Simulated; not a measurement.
Ti₃O₅, in the lowest among the structures calculated here: Cmcm (No. 63), oS32; a = 3.7500 Å, b = 9.7926 Å, c = 9.8219 Å, α = β = γ = 90.00°; Ti 4c (0.000, 0.301, 0.250); Ti 8f (0.000, 0.630, 0.056); O 4c (0.000, 0.738, 0.250); O 8f (0.000, 0.451, 0.126); O 8f (0.000, 0.181, 0.066). All values below come from PBEsol (plane waves to 420 eV, PAW, scalar-relativistic). Element references, the lowest calculated here: Ti (P6₃/mmc), O (C2/m, ferromagnetic, forced by one molecule a cell; α-O2 is antiferromagnetic); gases are represented by their molecular solids.

Total energies (eV/atom, σ → 0; comparable only within this code, potentials and settings):

| phase | E (eV/atom) |
|---|---|
| Ti3O5 (Cmcm) | -1279.671 |
| Ti (P6₃/mmc) | -2473.897 |
| O (C2/m) | -558.291 |
| Ti2O3 (R-3c) | -1327.536 |

### Question
What is the formation energy of this Cmcm form of Ti3O5 from the elements?

### Answer
E_f = -1279.671 − [3 × (-2473.897) + 5 × (-558.291)] / 8 = -3.03 eV/atom (-24.2 eV per formula unit).

Static energies, no anion corrections, no zero-point energy. Values are rounded to 0.01 eV/atom. The compounds carry no spin polarisation. The d or f electrons are treated with no Hubbard U.
